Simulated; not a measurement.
A generator proposed this cell of Lu₂Pt.

```
CELL_PARAMETERS angstrom
3.52783 0.00000 0.00000
-1.76392 3.05519 0.00000
0.00000 0.00000 6.63562
ATOMIC_POSITIONS crystal
Lu 0.00000 0.00000 0.78434
Lu 0.00000 0.00000 0.21566
Pt 0.33333 0.66667 0.50000
```

These are results of DFT PBE, scalar-relativistic, plane waves, PAW, not measurements. Cutoff 420 eV; k points 6×6×4 on the computed 3-atom cell (Γ-centred); Gaussian smearing, width 0.10 eV; no spin polarisation.

The zero of energy is the elements' standard structures at the same level; no fitted shifts are applied.

Question: What does a single point on this coarse mesh give?

Answer: The pressure is 5.3 GPa (the mean over three directions, positive in compression), the largest force is 1.26 eV/Å, and the energy is −0.42 eV/atom against the elements. The shortest distance is 2.78 Å.

Question: Is it a good guess?

Answer: A fair one: relaxing gains about 0.16 eV/atom (the start's value is from the coarse mesh, so the gain is rough) in 10 ionic steps and ends at −0.58 eV/atom on the finer mesh. The symmetry stays P-6m2 (No. 187). The volume per atom grows by 20.5 %, from 23.8 to 28.7 Å³. The shortest distance stays 2.78 Å (Lu–Pt). Conventional cell: a = 3.757 Å, c = 7.049 Å. Lu is surrounded by 3 Pt at 2.78 Å and 8 Lu at 3.48–3.76 Å; Pt has 6 Lu at 2.78 Å.

The last run used a 12×12×8 mesh (in the run's order of axes) for its 3-atom cell and Gaussian smearing of 0.10 eV. These runs have no spin–orbit coupling, which can matter for Pt. The relaxation can't lower the symmetry of the start, and the grade says only how near the guess is to its own end. A structure relaxed within its symmetry needn't be a true minimum.

Wall-clock times with 3 atoms in the input, where recorded: PBE single point, 13 s; PBE cell relaxation (2 runs), 1.7 to 5.2 min each. They ran on one thread of Arm Neoverse N1. Launch command: `dft run input.yaml --threads 1 --pin off --max-ram 2560MiB --backend cpu --events-out ev --progress --plain --runs-dir out`. The times give a sense of scale, and aren't a controlled comparison. The hosts were shared, so the times are rough. The program was a development build.
